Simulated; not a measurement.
Mn3GaN (anti-perovskite, space group No. 221) at seven volumes, the unnamed program at the PBEsol level (PAW), scaled uniformly. One row is withheld.

```csv
V (Å³/atom),P (GPa)
9.388,30.48
9.698,18.55
10.007,8.54
10.317,0.00
10.626,-7.28
10.936,-13.33
11.245,?
```

Q: Fit the shown pressures and predict the withheld one.

A: Third-order Birch–Murnaghan: P = (3/2)B₀(x^(7/2) − x^(5/2))[1 + (3/4)(B′ − 4)(x − 1)] with x = (V₀/V)^(2/3). Least squares on the six rows gives V₀ = 10.316 Å³/atom, B₀ = 261.1 GPa, B′ = 4.51. At V = 11.245, x = 0.9441 and P = -18.55 GPa. The run itself gave -18.36 GPa.

Space group Pm-3m (anti-perovskite). The workflow started from an entry of the Crystallography Open Database (COD). Whether it is the stable phase at ambient conditions was not checked. The PBEsol relaxation kept the symmetry of its start; its stability against distortions is not shown here. Magnetic state: ferromagnetic, chosen from 4 collinear starts compared on coarse meshes (ties went to the first, and starts can fall back to one state), not the true ground state: real Mn3GaN orders as a noncollinear triangular antiferromagnet, which was not run, so the fitted V₀ and B₀ belong to the ferromagnetic state only. No Hubbard U is applied.

Potentials: the later of the program's two PAW sets.
